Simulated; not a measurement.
An unnamed-code run. Input:

Unnamed-code input:
```yaml
crystal:
  lattice:
    - [0.0, 1.9, 1.9]
    - [1.9, 0.0, 1.9]
    - [1.9, 1.9, 0.0]
  atoms:
    - { symbol: Rh, position: [0.0, 0.0, 0.0] }
kpoints:
  mp_grid: { grid: [15, 15, 15] }
basis: { xc_grid: 2 }
hamiltonian:
  xc: pbe
  pseudopotentials: { paw: { folder: ./paw }, kind: paw }
scf:
  occupations: { method: gaussian, width: 0.1 }
relax:
  f_tol: 0.02
  max_steps: 150
  cell: {}
output: { eigenvalues: true }
```

Output (shortened):

```
Relaxation: its limit of steps is 150 (relax.max_steps)
Pseudopotentials: kind: paw
Pseudopotential: Rh, paw, valence charge 17
Functional definition: PBE
Crystal: 1 atoms, lattice volume = 13.718 Å³
Basis set: ecut = 420 eV, 283 PW (Γ), exchange–correlation on 36×36×36 points (8 copies of the dense FFT grid, shifted against one another)
Bands: 13, of which v1, the nominal top of the filled ones, is band 9 counted from 1 (8 counted from 0)
Symmetry: 48 space group operations
Space group: Fm-3m (ITA 225), of the structure as read, at distance tolerance 2.4e-5 Å
k-points: 120 of 3375
Initial density: superposition of atomic densities (chi_scale 0.1, normalization cell)
Initial wavefunctions: pseudopotential atomic-orbital guess
Eigensolver: davidson
Functional: x = pbe(κ = 0.804, μ = 0.2195149727645171), c = pbe(β = 0.06672455060314922)
SCF iter   1: F=—  HF=-6403.405792 eV  |F-HF|=—  |Δ(HF+E_count)|=         —  Δρ=1.11e-1  dr2=1.57e0  ethr=3.10e-3  ⟨swp⟩=5.0  Hψ=8407  notcnv=0
all-band conjugate gradients solve this SCF's bands
preconditioner: auto → none
SCF iter   2: F=—  HF=-6402.976934 eV  |F-HF|=—  |Δ(HF+E_count)|=   4.29e-1  Δρ=4.28e-2  dr2=1.37e-1  ethr=3.10e-3  ⟨swp⟩=2.2  Hψ=3903  notcnv=0  defer=37
SCF iter   3: F=—  HF=-6402.934305 eV  |F-HF|=—  |Δ(HF+E_count)|=   4.26e-2  Δρ=1.47e-2  dr2=8.62e-3  ethr=8.03e-4  ⟨swp⟩=2.6  Hψ=3078  notcnv=0  defer=37
SCF iter   4: F=—  HF=-6402.933605 eV  |F-HF|=—  |Δ(HF+E_count)|=   6.99e-4  Δρ=1.00e-3  dr2=5.49e-5  ethr=5.07e-5  ⟨swp⟩=1.0  Hψ=1525  notcnv=0  defer=37
SCF iter   5: F=—  HF=-6402.933620 eV  |F-HF|=—  |Δ(HF+E_count)|=   1.53e-5  Δρ=1.17e-4  dr2=5.90e-7  ethr=3.23e-7  ⟨swp⟩=2.1  Hψ=2548  notcnv=0  defer=37
SCF iter   6: F=-6402.933620 eV  HF=-6402.933620 eV  |F-HF|=1.37e-10  |Δ(HF+E_count)|=   9.52e-8  Δρ=6.38e-6  dr2=1.64e-9  ethr=5.88e-10  ⟨swp⟩=6.0  Hψ=7243  notcnv=0
SCF 1 converged in 6 iterations: F = -6402.933620 eV  dr2 = 1.64e-9
relax step   1: F+E_penalty+E_count = -6402.93362030 eV  Δ(F+E_penalty+E_count) = +0.000e0 eV  max|allowed force component| = 0.000e0 eV/Å  Δτ_max = 0.0000 Å  P = +6.449 GPa  Ω = 13.718 Å³  (6 SCF iters, dr2 threshold 1.00e-7 eV, accepted)
density extrapolation: transplant  |δρ|_rms = 5.724e-2 e/Å³  SAD shift = 6.970e-2 e/Å³
Crystal: 1 atoms, lattice volume = 14.300 Å³
Initial density: handed on by an earlier stage of this run
Initial wavefunctions: those handed on with the density
iter 1 solved again at ethr=7.32e-6 eV; its pass at ethr=3.10e-3 eV (dr2=1.24e-3 eV) is discarded
SCF iter   1: F=—  HF=-6402.936260 eV  |F-HF|=—  |Δ(HF+E_count)|=         —  Δρ=3.76e-3  dr2=1.61e-3  ethr=7.32e-6  ⟨swp⟩=1.0  Hψ=10495  notcnv=0
preconditioner: auto → none
SCF iter   2: F=—  HF=-6402.936040 eV  |F-HF|=—  |Δ(HF+E_count)|=   2.21e-4  Δρ=2.14e-3  dr2=2.70e-4  ethr=7.32e-6  ⟨swp⟩=2.2  Hψ=2242  notcnv=0
SCF iter   3: F=—  HF=-6402.936023 eV  |F-HF|=—  |Δ(HF+E_count)|=   1.64e-5  Δρ=8.54e-4  dr2=3.72e-5  ethr=1.59e-6  ⟨swp⟩=2.8  Hψ=2576  notcnv=0
SCF iter   4: F=—  HF=-6402.936046 eV  |F-HF|=—  |Δ(HF+E_count)|=   2.25e-5  Δρ=2.05e-4  dr2=1.99e-6  ethr=2.19e-7  ⟨swp⟩=1.0  Hψ=1560  notcnv=0
SCF iter   5: F=-6402.936047 eV  HF=-6402.936047 eV  |F-HF|=1.60e-8  |Δ(HF+E_count)|=   1.14e-6  Δρ=2.35e-5  dr2=2.46e-8  ethr=5.88e-10  ⟨swp⟩=3.0  Hψ=5285  notcnv=0
SCF 2 converged in 5 iterations: F = -6402.936047 eV  dr2 = 2.46e-8
relax step   2: F+E_penalty+E_count = -6402.93604704 eV  Δ(F+E_penalty+E_count) = -2.427e-3 eV  max|allowed force component| = 0.000e0 eV/Å  Δτ_max = 0.0000 Å  P = -4.414 GPa  Ω = 14.300 Å³  energy of the carried Pulay correction = -4.331e-4 eV  (5 SCF iters, dr2 threshold 1.00e-7 eV, accepted)
density extrapolation: transplant  |δρ|_rms = 5.498e-2 e/Å³  SAD shift = 2.846e-2 e/Å³
Crystal: 1 atoms, lattice volume = 14.058 Å³
iter 1 solved again at ethr=1.83e-6 eV; its pass at ethr=3.10e-3 eV (dr2=3.11e-4 eV) is discarded
SCF iter   1: F=—  HF=-6402.939829 eV  |F-HF|=—  |Δ(HF+E_count)|=         —  Δρ=1.57e-3  dr2=2.81e-4  ethr=1.83e-6  ⟨swp⟩=1.0  Hψ=10498  notcnv=0
preconditioner: auto → none
SCF iter   2: F=—  HF=-6402.939786 eV  |F-HF|=—  |Δ(HF+E_count)|=   4.33e-5  Δρ=8.67e-4  dr2=4.38e-5  ethr=1.65e-6  ⟨swp⟩=2.1  Hψ=2151  notcnv=0
SCF iter   3: F=—  HF=-6402.939786 eV  |F-HF|=—  |Δ(HF+E_count)|=   4.66e-7  Δρ=3.51e-4  dr2=5.92e-6  ethr=2.58e-7  ⟨swp⟩=2.8  Hψ=2585  notcnv=0
SCF iter   4: F=—  HF=-6402.939789 eV  |F-HF|=—  |Δ(HF+E_count)|=   2.52e-6  Δρ=6.54e-5  dr2=1.86e-7  ethr=3.48e-8  ⟨swp⟩=1.0  Hψ=1560  notcnv=0
SCF iter   5: F=-6402.939789 eV  HF=-6402.939789 eV  |F-HF|=1.09e-9  |Δ(HF+E_count)|=   1.22e-7  Δρ=5.74e-6  dr2=1.26e-9  ethr=5.88e-10  ⟨swp⟩=3.0  Hψ=4124  notcnv=0
SCF 3 converged in 5 iterations: F = -6402.939789 eV  dr2 = 1.26e-9
relax step   3: F+E_penalty+E_count = -6402.93978870 eV  Δ(F+E_penalty+E_count) = -3.742e-3 eV  max|allowed force component| = 0.000e0 eV/Å  Δτ_max = 0.0000 Å  P = -0.224 GPa  Ω = 14.058 Å³  energy of the carried Pulay correction = -2.550e-4 eV  (5 SCF iters, dr2 threshold 1.00e-7 eV, accepted)
density extrapolation: transplant  |δρ|_rms = 5.591e-2 e/Å³  SAD shift = 1.518e-3 e/Å³
Crystal: 1 atoms, lattice volume = 14.045 Å³
iter 1 solved again at ethr=4.07e-9 eV; its pass at ethr=3.10e-3 eV (dr2=6.92e-7 eV) is discarded
SCF iter   1: F=—  HF=-6402.939804 eV  |F-HF|=—  |Δ(HF+E_count)|=         —  Δρ=8.61e-5  dr2=7.91e-7  ethr=4.07e-9  ⟨swp⟩=2.0  Hψ=10041  notcnv=0
preconditioner: auto → none
SCF iter   2: F=—  HF=-6402.939807 eV  |F-HF|=—  |Δ(HF+E_count)|=   2.86e-6  Δρ=4.89e-5  dr2=1.32e-7  ethr=4.07e-9  ⟨swp⟩=2.2  Hψ=2242  notcnv=0
SCF iter   3: F=-6402.939807 eV  HF=-6402.939807 eV  |F-HF|=7.45e-9  |Δ(HF+E_count)|=   1.45e-9  Δρ=1.93e-5  dr2=1.87e-8  ethr=5.88e-10  ⟨swp⟩=3.6  Hψ=4257  notcnv=0
SCF 4 converged in 3 iterations: F = -6402.939807 eV  dr2 = 1.87e-8
relax step   4: F+E_penalty+E_count = -6402.93980675 eV  Δ(F+E_penalty+E_count) = -1.806e-5 eV  max|allowed force component| = 0.000e0 eV/Å  Δτ_max = 0.0000 Å  P = +0.009 GPa  Ω = 14.045 Å³  energy of the carried Pulay correction = -2.455e-4 eV  (3 SCF iters, dr2 threshold 1.00e-7 eV, accepted)
Crystal: 1 atoms, lattice volume = 14.045 Å³
Basis set: ecut = 420 eV, 283 PW (Γ), exchange–correlation on 40×40×40 points (8 copies of the dense FFT grid, shifted against one another)
Initial wavefunctions: pseudopotential atomic-orbital guess (no wavefunctions were taken with the density)
iter 1 solved again at ethr=6.49e-8 eV; its pass at ethr=3.10e-3 eV (dr2=1.10e-5 eV) is discarded
SCF iter   1: F=—  HF=-6402.939410 eV  |F-HF|=—  |Δ(HF+E_count)|=         —  Δρ=1.40e-3  dr2=5.76e-6  ethr=6.49e-8  ⟨swp⟩=2.9  Hψ=12458  notcnv=0
preconditioner: auto → none
SCF iter   2: F=—  HF=-6402.939886 eV  |F-HF|=—  |Δ(HF+E_count)|=   4.76e-4  Δρ=7.02e-4  dr2=1.45e-6  ethr=3.39e-8  ⟨swp⟩=1.0  Hψ=1560  notcnv=0
SCF iter   3: F=—  HF=-6402.940045 eV  |F-HF|=—  |Δ(HF+E_count)|=   1.59e-4  Δρ=2.70e-5  dr2=8.92e-8  ethr=8.54e-9  ⟨swp⟩=2.3  Hψ=2117  notcnv=0
SCF iter   4: F=—  HF=-6402.940045 eV  |F-HF|=—  |Δ(HF+E_count)|=   2.06e-8  Δρ=2.79e-6  dr2=2.07e-10  ethr=5.25e-10  ⟨swp⟩=2.4  Hψ=2277  notcnv=0
SCF iter   5: F=—  HF=-6402.940045 eV  |F-HF|=—  |Δ(HF+E_count)|=  9.46e-10  Δρ=9.17e-7  dr2=2.91e-11  ethr=1.00e-12  ⟨swp⟩=5.0  Hψ=5788  notcnv=0
SCF iter   6: F=-6402.940045 eV  HF=-6402.940045 eV  |F-HF|=9.09e-13  |Δ(HF+E_count)|=  6.55e-11  Δρ=8.50e-8  dr2=5.90e-13  ethr=1.00e-12  ⟨swp⟩=5.0  Hψ=5618  notcnv=0
SCF 5 converged in 6 iterations: F = -6402.940045 eV  dr2 = 5.90e-13
relax step   5: F+E_penalty+E_count = -6402.94004475 eV  Δ(F+E_penalty+E_count) = -2.380e-4 eV  max|allowed force component| = 0.000e0 eV/Å  Δτ_max = 0.0000 Å  P = -0.001 GPa  Ω = 14.045 Å³  stress off target by 6.82e-4 GPa  SCF on the basis re-selected at this cell (its energy is not comparable with the rows above)  (6 SCF iters)
basis re-selected at this cell: Δ(F+E_penalty+E_count) = -2.380e-4 eV, ΔP = -0.010 GPa vs the last step
SCF converged after 6 iterations
Free energy (F): -6402.940045 eV
Harris-Foulkes:  -6402.940045 eV  (|F-HF|=9.09e-13)
Internal energy: -6402.932930 eV  (E = F + TS)
E sigma→0 (E₀):  -6402.936487 eV
Entropy (-TS):   -0.007115 eV (-7.115 meV/atom)
Fermi energy:    21.820763 eV
--- Per-component energies (eV) ---
  E_band       = -93.910511
  E_kinetic    = 536.701198
  E_local      = -1497.018486  (includes V_loc(G=0)·N_el)
  E_nonlocal   = 298.043444
  E_hartree    = 555.094181
  E_xc         = -201.680282
  E_vxc        = -253.077456  (∫ρ·V_xc dr)
  E_paw        = -3603.195513  (= ΣΔE_a)
  E_vpaw       = -288.747781  (= ΣTr[D̂ρ^β])
  E_aug_tail   = 0.000175  (compensation charges beyond the density's cutoff)
  E_ewald      = -2490.877646
  E_smearing   = -0.007115  (= −TS)
  E_closure    = 0.000000  (closes the sum)
  Σ components = -6402.940045   (vs F -6402.940045, Δ=0.00e0)
  [band-id]    e_kinetic+e_local+e_nonlocal+2·e_hartree+e_vxc+e_vpaw+e_augmentation_tail = -93.910546   (vs E_band -93.910511, Δ=-3.45e-5)
--- Forces (eV/Å), atoms counted from 1 ---
  atom   1  Rh     0.00000000     0.00000000     0.00000000
  max |Σ_I F_I| component: 0.0 eV/Å
--- Stress (GPa, compression-positive) ---
       -0.000682       0.000000       0.000000
        0.000000      -0.000682       0.000000
        0.000000       0.000000      -0.000682
  P = ⅓ Tr σ = -0.0007 GPa (-0.007 kbar)
  The stress holds the Pulay correction. Without it, at fixed plane waves, as pw.x and ABINIT print it: P = -0.1128 GPa
  The stress includes an estimate of the error left by incomplete SCF convergence (largest component 0.0002 GPa).
--- Band table (eV; the first three rows and the last of 120) ---
  k-point 0: bands = ["-57.0228", "-24.5120", "-24.5120", "-24.5120", "14.0083", "18.8211", "18.8211", "18.8211", "20.8390", "20.8390", "37.6396", "42.8517", "42.8517"]
  k-point 1: bands = ["-57.0184", "-24.5423", "-24.5161", "-24.5161", "14.1828", "18.7460", "18.8888", "18.8888", "20.8025", "20.8025", "37.8822", "41.9517", "43.1000"]
  k-point 2: bands = ["-57.0059", "-24.6275", "-24.5278", "-24.5278", "14.6727", "18.5757", "19.0523", "19.0523", "20.7403", "20.7403", "38.4847", "40.1943", "43.8099"]
  k-point 119: bands = ["-56.8866", "-24.9774", "-24.9465", "-24.7612", "16.9568", "17.8529", "18.3956", "20.6680", "22.6803", "30.9416", "30.9998", "33.2165", "34.6777"]
  band table: 13 of 13 bands, residual norms ≤ 1.0e-3 eV
--- Relaxed structure (4 steps of the walk, 4 accepted, 1 SCFs on fresh bases) ---
  F+E_penalty+E_count = -6402.94004475 eV   max|allowed force component| = 0.000e0 eV/Å   (the final SCF, on the basis selected at the relaxed cell)
to start a new deck from the relaxed geometry:
  cell:  # Å, volume = 14.0450 Å³
    - [0.0, 1.914976864464129, 1.914976864464129]
    - [1.914976864464129, 0.0, 1.914976864464129]
    - [1.914976864464129, 1.914976864464129, 0.0]
  atoms:
    - { symbol: Rh, position: [0.0, 0.0, 0.0] }
```

Cost: about 9 core-seconds (a rough figure) on shared cores.

The PBE relaxation kept the symmetry of its start. The run is not spin-polarised. Spin–orbit coupling is left out wherever it is not named.

Potentials: the earlier of the program's two PAW sets.

The unnamed code is a plane-wave DFT program.
